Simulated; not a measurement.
TaRu (L1₀ or tetragonal B2, P4/mmm), a = b = 3.0018 Å, c = 3.3668 Å, α = β = γ = 90.00°.

Relaxed with LDA.

**Question.** Decompose the optical modes at the zone centre into irreducible representations, and say which are infrared and Raman allowed.

**Answer.** Point group 4/mmm: Γ_opt = A2u + Eu. Infrared: A2u, Eu. Raman: none.

**Question.** Assign frequencies (DFPT, LDA (plane waves, PAW)).

**Answer.** A2u 147, Eu 156 cm⁻¹.

The workflow started from a Materials Project entry (that database holds measured and hypothetical structures alike); the Crystallography Open Database files this formula in space group No. 123, but the cells were not matched. Whether it is the stable phase at ambient conditions was not checked. The cell was relaxed with LDA under the symmetry of its start; of distortions, only those at the zone centre were tested. No spin polarisation was allowed. As this level gives no gap, phonon frequencies hold no LO–TO term and depend on the k-mesh and smearing (Fermi–Dirac, 0.1 eV here). Axis ratios of metals converge slowly with the k-mesh, so a and c are less sure than the volume. Scalar-relativistic: spin–orbit coupling is off unless named, which matters more the heavier the elements.

Potentials: the later of the program's two PAW sets.
